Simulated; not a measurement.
Given:

BeS:
```
BeS
1.0
    0.00000     2.39814     2.39814
    2.39814     0.00000     2.39814
    2.39814     2.39814     0.00000
S Be
1 1
Direct
  0.75000   0.75000   0.75000
  0.00000   0.00000   0.00000
```

This is the LDA-relaxed structure.

Problem. All from the unnamed program at the LDA level (PAW), unless another level is named. Estimate the Born charges (a third of the trace).

Solution. S -1.54, Be +1.54 e.

Problem. Predict the electronic dielectric constant ε∞ (DFPT).

Solution. 5.43.

Problem. And the static dielectric constant ε0 (ions relaxed, cell fixed)?

Solution. 7.14.

Problem. Next, the magnitude of the largest static χ(2) component?

Solution. 5.1 pm/V.

Space group F-43m (zinc blende). Symmetry was held in the LDA relaxation; phonons on a q-mesh show no instability.

Potentials: the later of the program's two PAW sets.
